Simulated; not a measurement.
IrO₂ (rutile)

```yaml
crystal:
  lattice:
    - [4.52926, 0.00000, 0.00000]
    - [0.00000, 4.52926, 0.00000]
    - [0.00000, 0.00000, 3.17980]
  atoms:
    - { symbol: Ir, position: [0.00000, 0.00000, 0.00000] }
    - { symbol: Ir, position: [0.50000, 0.50000, 0.50000] }
    - { symbol: O, position: [0.30843, 0.30843, 0.00000] }
    - { symbol: O, position: [0.80843, 0.19157, 0.50000] }
    - { symbol: O, position: [0.19157, 0.80843, 0.50000] }
    - { symbol: O, position: [0.69157, 0.69157, 0.00000] }
```

In this cell atom 1 (Ir, nearest neighbour O at 1.976 Å; its periodic images, 3.2 Å or more away, move with it) is moved by s along Cartesian x, unit vector (1.000, 0.000, 0.000); all other atoms and the cell stay fixed.

Level of theory: PBE (plane waves to 420 eV, PAW, scalar-relativistic). k mesh 8×8×12 (Γ-centred), Fermi-Dirac smearing 0.05 eV. With partly filled bands, energies and forces of such displacements shift with the k mesh and the smearing. F∥ is the force on the atom along that direction. IrO2 is run without spin polarisation and with no Hubbard U. IrO2 was relaxed with its symmetry unable to fall. Spin-orbit coupling is left out, though Ir is heavy.

```csv
s (Å),F∥ (eV/Å)
-0.400,12.454
-0.320,10.397
-0.240,8.033
-0.160,5.467
-0.080,2.767
0.000,0.000
0.080,-2.767
0.160,-5.467
0.240,-8.033
0.320,-10.397
0.400,-12.454
```

What is the force constant k = d²E/ds² of this move at s = 0?

34.7 eV/Å². The forces along the line at the two nearest points give (2.767 − (-2.767)) / (2·0.080) = 34.59 eV/Å²; the next pair corrects for the finite step.

(For displaced atoms, the force is minus the slope of the energy, and its curvature is a force constant, which sets phonon frequencies.)
